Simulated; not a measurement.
In PBE in a plane-wave PAW code, CuCl in the orthorhombic phase (Pnma; Cu on 4c, Cl on 4c) relaxes to a = 7.488 Å, b = 3.839 Å, c = 5.925 Å. Against the elements it lies at -0.35 eV/atom, with no fitted shifts.

The Kohn–Sham gap is 0.64 eV (direct). The valence maximum lies at Γ and the conduction minimum at Γ. Electrons at the band edge weigh 0.35, 0.52, 0.62 mₑ (principal values). The hole mass is 0.47, 3.3, 12 mₑ (principal values). The magnetic state found is non-magnetic (starting moments vanished).

The start of the workflow was typed in or built on a structure type; neither database checked (COD, Materials Project) lists it. It is not the phase usual at ambient conditions (space group No. 216). The PBE relaxation kept the symmetry of its start; whether a distortion lowers the energy is not shown. The workflow began spin-polarised and lost its moments. The volume moved by 24 % from the start of the relaxation. The references are the lowest solids computed at this level, not always the standard phases (solids in place of the gases).

Potentials: the later of the program's two PAW sets.
